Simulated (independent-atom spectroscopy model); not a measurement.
X-ray reflectivity of PbS / Al₂O₃ / Sn / WSe₂ / MgO

Simulated: specular X-ray reflectivity by Parratt recursion with Névot-Croce roughness and Henke factors; no beam divergence or background; θ is the grazing angle of incidence, not 2θ. Photon energy 8047.8 eV; layers from the top.

```tsv
layer	density (g/cm³)	thickness (nm)	roughness of its top (nm)
PbS	6.72	4.54	0.49
Al₂O₃	3.58	5.69	0.96
Sn	6.6	32.8	0.61
WSe₂	8.35	22	0.19
MgO	3.58	substrate	0.49
```

```
θ (°)  log₁₀ R
 0.07    -0.02
 0.09    -0.02
 0.11    -0.03
 0.13    -0.04
 0.15    -0.04
 0.17    -0.05
 0.19    -0.06
 0.21    -0.07
 0.23    -0.08
 0.25    -0.10
 0.27    -0.12
 0.29    -0.16
 0.31    -0.25
 0.33    -0.51
 0.35    -1.48
 0.37    -2.13
 0.39    -1.28
 0.41    -1.29
 0.43    -1.21
 0.45    -1.08
 0.47    -1.23
 0.49    -1.36
 0.51    -1.18
 0.53    -1.43
 0.55    -1.48
 0.57    -1.57
 0.59    -1.84
 0.61    -1.67
 0.63    -1.86
 0.65    -2.47
 0.67    -2.17
 0.69    -2.32
 0.71    -2.79
 0.73    -2.56
 0.75    -3.00
 0.77    -2.92
 0.79    -2.47
 0.81    -2.82
 0.83    -3.18
 0.85    -2.60
```

The reflectivity stays below one half from 0.33° on. Away from its ends the grid shows 7 minima deeper than 0.02 in log₁₀ R, and log₁₀ R is -2.6 at 0.85°. Above the critical angle this step would barely resolve the fastest fringes.
